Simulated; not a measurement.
A generated cell, in the space group of a known form (sites not compared), of LiIrF6: R-3, hexagonal axes (No. 148), hR8; a = b = 5.1588 Å, c = 13.5515 Å, α = β = 90.00°, γ = 120.00°; Li 3b (0.000, 0.000, 0.500); Ir 3a (0.000, 0.000, 0.000); F 18f (0.048, 0.320, 0.081). Level of theory: PBEsol (plane waves to 420 eV, PAW, scalar-relativistic). Element references, the lowest calculated here: Ir (Fm-3m), Li (Fm-3m, not the ambient form), F (R-3m, a generated molecular cell); gases are represented by their molecular solids.

### Question
Estimate the formation energy of this R-3 form of LiIrF6 from the elements that PBEsol returns for this input.

### Answer
-1.89 eV/atom.

A lower structure of this composition may exist.

Static energies, no anion corrections, no zero-point energy. Values are rounded to 0.01 eV/atom. Not shown to be the ambient phase of their composition (a lower form may be missing, and a cell relaxed within its start's symmetry can be a saddle point): LiIrF6 (R-3). Spin-orbit coupling is missing from these energies, which matters for elements this heavy. Spin state reached: ferromagnetic (net 0.25 μB/atom); other spin orders were not run from this start. No Hubbard U is applied.
